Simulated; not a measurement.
Simulated powder pattern, Cu Kα, λ = 1.54184 Å (kinematic, ideal powder, no thermal factors, no anomalous dispersion; the 30 strongest lines at most, above 1 %, up to 2θ = 90°):

```
2θ (°)  d (Å)  I/Imax (%)
------  -----  ----------
13.13   6.741         2.9
26.45   3.370          31
26.91   3.313         100
31.04   2.881          34
33.84   2.649         3.4
40.13   2.247         2.5
40.46   2.230         5.2
44.17   2.050          36
44.77   2.024          39
52.22   1.752          13
52.75   1.735          27
53.01   1.727          15
55.48   1.656         7.4
56.52   1.628         2.9
61.67   1.504         4.0
64.71   1.441          11
65.67   1.422         2.7
70.51   1.336         3.4
71.18   1.325         5.0
71.85   1.314          12
73.06   1.295         4.5
73.94   1.282         6.9
80.84   1.189         3.3
82.12   1.174          11
82.54   1.169         6.1
86.37   1.126         2.5
86.80   1.122         4.3
87.51   1.115         2.0
88.14   1.108         5.9
88.56   1.104         6.7
```

The pattern belongs to a structure relaxed with the unnamed program at the r²SCAN level (PAW).

Problem. Which compound is it?
A. ZrO2, fluorite
B. InF3, R-3c (In on 6b, F on 18e)
C. BAsO4, I-4 (B on 2d, As on 2a, O on 8g)
D. LaOF, R-3m (La on 6c, O on 6c, F on 6c)

Solution. D, LaOF, R-3m (La on 6c, O on 6c, F on 6c)

Problem. Give the lattice parameters.

Solution. a = 4.049 Å, c = 20.222 Å.

The workflow started from a Materials Project entry (that database holds measured and hypothetical structures alike); the Crystallography Open Database files this formula in space group No. 166, but the cells were not matched. Whether it is the stable phase at ambient conditions was not checked. The cell was relaxed with r²SCAN under the symmetry of its start; whether a distortion lowers the energy is not shown. Spin–orbit coupling is left out wherever it is not named.

Potentials: the later of the program's two PAW sets.
